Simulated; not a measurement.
MgS (rock salt, space group No. 225) under volume change, the unnamed program at the PBE level (PAW), shape and atoms relaxed at each volume.

```tsv
V (Å³/atom)	E − E(relaxed) (meV/atom)	P (GPa)	gap on the k-mesh (eV)
16.271	39.2	8.45	2.95
16.807	?	?	?
17.343	?	?	?
17.880	0.0	0.00	2.76
18.416	3.5	-2.06	2.69
18.953	13.5	-3.83	2.63
19.489	28.9	-5.34	2.57
```

Fill in the missing entries.


- 16.807, E − E(relaxed) (meV/atom): 16.5
- 16.807, P (GPa): 5.19
- 16.807, gap on the k-mesh (eV): 2.89
- 17.343, E − E(relaxed) (meV/atom): 3.9
- 17.343, P (GPa): 2.40
- 17.343, gap on the k-mesh (eV): 2.82

What does a third-order Birch–Murnaghan fit give for V₀, B₀ and B′?

V₀ = 17.88 Å³/atom, B₀ = 73.9 GPa, B′ = 4.1.

How does the gap respond to pressure near equilibrium?

dE_g/d ln V ≈ -2.1 eV, so dE_g/dP = −(dE_g/d ln V)/B₀ ≈ 29 meV/GPa (for the gap sampled on this mesh).

Space group Fm-3m (rock salt). The cell was relaxed with PBE under the symmetry of its start.

Potentials: the later of the program's two PAW sets.
